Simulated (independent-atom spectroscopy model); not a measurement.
Monte Carlo simulation with 6000 electron tracks, free-atom Dirac elastic cross sections and the Joy-Luo stopping power; no straggling, secondaries or channelling. Densities come from database cells, mostly DFT-relaxed, and some compounds are hypothetical. Beam energy 25 keV, normal incidence.

Question: Which material comes closest to a target of 0.29 for backscatter coefficient?
A. Li₂BF₅ (2.379 g/cm³)
B. V₃Ge (6.876 g/cm³)
C. Gd₂Tl (10.136 g/cm³)
D. KTe₃Mo₃ (6.126 g/cm³)
E. Dy₂CuTe₂S₂O₁₄ (5.34 g/cm³)

Answer: B. The values are Li₂BF₅ 0.07; V₃Ge 0.28; Dy₂CuTe₂S₂O₁₄ 0.33; KTe₃Mo₃ 0.39; Gd₂Tl 0.46.

Cost: 5 timed runs behind this (inputs of 6 to 21 atoms) took 0.74 to 3.2 s of wall time each (median 1.4 s), on one thread of Intel Xeon at 2.6 GHz (Ice Lake). The hosts were shared with other jobs.
